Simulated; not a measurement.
LaAlO$_{3}$:
```cif
data_Al2La2O6
_chemical_formula_sum 'La2 Al2 O6'
_space_group_name_H-M_alt 'P 1'
_space_group_IT_number 1
_cell_length_a 5.34269
_cell_length_b 5.34269
_cell_length_c 5.34269
_cell_angle_alpha 60.192
_cell_angle_beta 60.192
_cell_angle_gamma 60.192
loop_
_space_group_symop_operation_xyz
  'x, y, z'
loop_
_atom_site_label
_atom_site_type_symbol
_atom_site_fract_x
_atom_site_fract_y
_atom_site_fract_z
_atom_site_occupancy
La1 La 0.25000 0.25000 0.25000 1
La2 La 0.75000 0.75000 0.75000 1
Al1 Al 0.00000 0.00000 0.00000 1
Al2 Al 0.50000 0.50000 0.50000 1
O1 O 0.78435 0.71565 0.25000 1
O2 O 0.25000 0.78435 0.71565 1
O3 O 0.71565 0.25000 0.78435 1
O4 O 0.21565 0.28435 0.75000 1
O5 O 0.75000 0.21565 0.28435 1
O6 O 0.28435 0.75000 0.21565 1
```

This is the HSE06-relaxed structure.

Task: All from DFT-HSE06 with PAW potentials, unless another level is named. Estimate the gap with spin–orbit coupling.

Result: 5.46 eV (at the special points and the edges found without it).

Task: Next, the conduction-band minimum?

Result: at Γ.

Space group R-3c. The HSE06 relaxation kept the symmetry of its start. The hybrid was solved on a coarse mesh, the path and, where they were found, the r²SCAN edge points; its band edges are the extreme levels among these. Scalar-relativistic: spin–orbit coupling is off unless named, which matters more the heavier the elements.

Potentials: the later of the program's two PAW sets.
